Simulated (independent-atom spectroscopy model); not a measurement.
**Microprobe k-ratios of Sr₃Ta₂ZnO₉**

Material: Sr₃Ta₂ZnO₉, density 6.897 g/cm³ (from a DFT-relaxed cell). k-ratios are calculated against notional pure-element standards by Monte Carlo with 8000 tracks; absorption is included, secondary fluorescence is not, and H to Be give no line. Absorption of lines under 1 keV comes from tables that are poor there, so their k-ratios are uncertain by tens of per cent; lines near an edge of the matrix are ill-defined too.

Beam 20 keV at normal incidence, take-off angle 40°.

```tsv
line	mass share (%)	k-ratio	k / mass fraction	escaping fraction	mean depth (nm)
Sr Lα	31.5	0.199	0.63	0.46	420
Ta Lα	43.4	0.375	0.86	0.97	300
Zn Kα	7.8	0.0810	1.03	0.97	300
O Kα	17.3	0.0512	0.30	0.12	450
```

Run: 0.90 s of CPU time on 1 thread of Intel(R) Xeon(R) Processor @ 2.60GHz (shared host), peak memory 0.87 GiB. The time includes the standards where they had not yet been cached.
